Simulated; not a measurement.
# Calculated 137Ba NMR of the central transition for Ba5Al3F19

Cell: a Materials Project structure (computed, not necessarily an observed phase).

```cif
data_Ba5Al3F19
_symmetry_space_group_name_H-M 'I4/m'
_symmetry_Int_Tables_number 87
_cell_length_a 14.8325
_cell_length_b 14.8325
_cell_length_c 7.5684
_cell_angle_alpha 90.000
_cell_angle_beta 90.000
_cell_angle_gamma 90.000
loop_
_atom_site_label
_atom_site_type_symbol
_atom_site_symmetry_multiplicity
_atom_site_Wyckoff_symbol
_atom_site_fract_x
_atom_site_fract_y
_atom_site_fract_z
Ba1 Ba 8 h 0.0845 0.2410 0.0000
Ba5 Ba 8 h 0.4430 0.7147 0.0000
Ba9 Ba 4 d 0.0000 0.5000 0.7500
Al11 Al 8 h 0.1585 0.6757 0.0000
Al15 Al 4 e 0.0000 0.0000 0.7525
F17 F 16 i 0.3890 0.5495 0.7592
F25 F 16 i 0.1986 0.5945 0.8325
F33 F 16 i 0.8883 0.2474 0.8338
F41 F 8 h 0.2646 0.7360 0.0000
F45 F 8 h 0.4501 0.8822 0.5000
F49 F 8 h 0.4206 0.8837 0.0000
F53 F 2 a 0.0000 0.0000 0.0000
F54 F 2 b 0.0000 0.0000 0.5000
```

One atom of each set is listed; the run and its k-mesh use a cell of 54 atoms with edges of 11.15, 11.15, 11.15 Å.

Level of theory: DFT, PBE, plane waves and PAW, scalar-relativistic, 420 eV cutoff, Γ-centred 4×4×4 k-points, Fermi–Dirac smearing 0.02 eV.

137Ba has I = 3/2 and Q = 236.0 mb (Pyykkö 2018); at 16.4 T its Larmor frequency is ν₀ = 78.1 MHz (from the bare nuclear moment; shielding lowers the observed one by a per cent or two). Only the quadrupole interaction is simulated: positions count from each site's isotropic chemical shift, and shift anisotropy, dipolar and J coupling are left out.

Question: What does the 137Ba spectrum (static powder) show for each site?

Answer: 

```json
{"site": "Ba1", "first shell": "11 F at 2.68–3.33 Å; also 1 F at 3.79 Å", "C_Q (MHz)": "35.6", "η": "0.73", "P_Q (MHz)": "38.6", "δ_QIS (ppm)": "-6097", "breadth (kHz)": "3504"}
{"site": "Ba5", "first shell": "8 F at 2.53–2.88 Å; also 3 F at 3.16–3.30 Å", "C_Q (MHz)": "30.5", "η": "0.01", "P_Q (MHz)": "30.5", "δ_QIS (ppm)": "-3822", "breadth (kHz)": "1571"}
{"site": "Ba9", "first shell": "8 F at 2.68–2.82 Å", "C_Q (MHz)": "-36.8", "η": "0.00", "P_Q (MHz)": "36.8", "δ_QIS (ppm)": "-5560", "breadth (kHz)": "2262"}
```

δ_QIS = −(ν_Q²/30ν₀²)[I(I+1) − 3/4](1 + η²/3) × 10⁶ ppm with ν_Q = 3|C_Q|/[2I(2I−1)]; it falls as 1/B₀² in ppm, and the breadth as 1/B₀ in kHz.

An axis of threefold or higher order runs through Ba9, so V_zz lies along it and η is zero.

With ν_Q/ν₀ up to 0.24, terms beyond second order are no longer negligible.

Without spin–orbit coupling (the program notes it for Ba) the gradients can shift by some per cent, and by up to a factor of two, as the program warns.

Time and hardware: the run behind this (54 atoms in its input) took 7.7 min on one thread of Arm Neoverse V1. Launch command: `dft run input.yaml --threads 1 --pin off --max-ram 3072MiB --backend cpu --events-out ev --progress --plain --runs-dir out`. The host was shared, so the time is rough. The program was a development build.
